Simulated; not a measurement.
A plane-wave DFT run (scalar-relativistic PAW potentials unless the input names others): input and command.

```yaml
crystal:
  lattice:
    - [4.037268385, 0.0, 0.0]
    - [0.0, 4.037268385, 0.0]
    - [0.0, 0.0, 5.714394761]
  atoms:
    - { symbol: Sr, position: [0.0, 0.0, 0.0] }
    - { symbol: Sr, position: [0.5, 0.5, 0.5] }
    - { symbol: S, position: [0.0, 0.0, 0.5] }
    - { symbol: O, position: [0.5, 0.5, 0.0] }
basis:
  ecutwfc: 420
  ecutrho_ratio: 8
kpoints:
  mp_grid: { grid: [8, 8, 6] }
hamiltonian:
  xc: pbe
scf:
  occupations: { method: gaussian, width: 0.02 }
output:
  forces: true
  eigenvalues: true
  stress: true
```

```bash
dft run input.yaml --threads 2 --pin off --max-ram 5120MiB --backend cpu --events-out ev --progress --plain --runs-dir out
```

Abridged log:
```
Pseudopotentials: kind: paw
Pseudopotential: Sr, paw, valence charge 10, recommended cutoff 420 eV (normal)
Pseudopotential: S, paw, valence charge 6, recommended cutoff 420 eV (normal)
Pseudopotential: O, paw, valence charge 6, recommended cutoff 420 eV (normal)
Functional definition: PBE
Crystal: 4 atoms, lattice volume = 93.142 Å³
Basis set: ecut = 420 eV, 1875 PW (Γ), exchange–correlation on 80×80×120 points (8 copies of the dense FFT grid, shifted against one another)
Bands: 20, of which v1, the nominal top of the filled ones, is band 16 counted from 1 (15 counted from 0)
Symmetry: 16 space group operations
Space group: P4/mmm (ITA 123), of the structure as read, at distance tolerance 4.5e-5 Å
k-points: 60 of 384
Initial density: superposition of atomic densities (neutral atoms: chi_scale 0, normalization atom), corrected by the library's trained network
Initial wavefunctions: pseudopotential atomic-orbital guess
Functional: x = pbe(κ = 0.804, μ = 0.21951497), c = pbe(β = 0.06672455)
SCF iter   1: F=—  HF=-8564.337753 eV  |F-HF|=—  |Δ(HF+E_count)|=         —  Δρ=1.05e-3  dr2=2.16e-3  ethr=1.77e-3  ⟨swp⟩=10.5  Hψ=8065  notcnv=0
SCF iter   2: F=—  HF=-8564.338037 eV  |F-HF|=—  |Δ(HF+E_count)|=   2.84e-4  Δρ=5.18e-4  dr2=6.28e-4  ethr=6.76e-6  ⟨swp⟩=3.0  Hψ=3086  notcnv=0
SCF iter   3: F=—  HF=-8564.337978 eV  |F-HF|=—  |Δ(HF+E_count)|=   5.89e-5  Δρ=1.70e-4  dr2=3.99e-5  ethr=1.96e-6  ⟨swp⟩=2.0  Hψ=1599  notcnv=0
SCF iter   4: F=—  HF=-8564.337949 eV  |F-HF|=—  |Δ(HF+E_count)|=   2.90e-5  Δρ=5.96e-5  dr2=7.49e-6  ethr=1.25e-7  ⟨swp⟩=2.1  Hψ=1727  notcnv=0
SCF iter   5: F=—  HF=-8564.337949 eV  |F-HF|=—  |Δ(HF+E_count)|=   2.76e-7  Δρ=2.66e-5  dr2=6.53e-7  ethr=2.34e-8  ⟨swp⟩=2.1  Hψ=1814  notcnv=0
SCF iter   6: F=-8564.337949 eV  HF=-8564.337949 eV  |F-HF|=2.16e-10  |Δ(HF+E_count)|=   2.88e-8  Δρ=6.81e-6  dr2=4.48e-8  ethr=3.13e-10  ⟨swp⟩=7.1  Hψ=6142  notcnv=0
SCF 1 converged in 6 iterations: F = -8564.337949 eV  dr2 = 4.48e-8
SCF converged after 6 iterations
Free energy (F): -8564.337949 eV
Harris-Foulkes:  -8564.337949 eV  (|F-HF|=2.16e-10)
Internal energy: -8564.337949 eV  (E = F + TS)
E sigma→0 (E₀):  -8564.337949 eV
Fermi energy:    7.561801 eV
--- Forces (eV/Å), atoms counted from 1 ---
  atom   1  Sr     0.00000000     0.00000000     0.00000000
  atom   2  Sr     0.00000000     0.00000000     0.00000000
  atom   3  S      0.00000000     0.00000000     0.00000000
  atom   4  O      0.00000000     0.00000000     0.00000000
--- Stress (GPa, compression-positive) ---
       -0.011779       0.000000       0.000000
        0.000000      -0.011779       0.000000
        0.000000       0.000000       0.010096
  P = ⅓ Tr σ = -0.0045 GPa (-0.045 kbar)
```

Apart from outputs, empty bands and the relaxation, which only the reference makes, the input differs from a reference run on usual settings in basis.ecutrho_ratio: not typed → 8. The reference, at the same geometry, ended its own course with pressure 0.00 GPa, largest force 0.000 eV/Å, gap on the mesh 2.21 eV. This run converged in 6 SCF iterations with an energy at zero smearing within 0.01 meV/atom of the reference's, pressure 0.00 GPa, largest force 0.000 eV/Å, gap on the mesh 2.21 eV.

The run took 3.4 s on 2 threads of Arm Neoverse V1, on a shared host, peak memory 0.45 GiB.